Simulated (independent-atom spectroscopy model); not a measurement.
**Electron backscattering and penetration of SrAlGeH**

Material: SrAlGeH, density 3.992 g/cm³ (from a DFT-relaxed cell). Monte Carlo simulation with 6000 electron tracks, free-atom Dirac elastic cross sections and the Joy-Luo stopping power; no straggling, secondaries or channelling.

Beam tilt 30° from the normal.

```csv
beam (keV),backscatter coefficient,mean exit energy / beam energy,depth holding 99 % of tracks (nm),median deposition depth (nm),radius holding 90 % of exits (nm)
15,0.35,0.71,1400,420,820
25,0.36,0.71,3300,970,1900
30,0.37,0.71,4400,1300,2600
```

Run: 2.4 s of CPU time on 1 thread of Intel(R) Xeon(R) Processor @ 2.60GHz (shared host), peak memory 0.87 GiB.
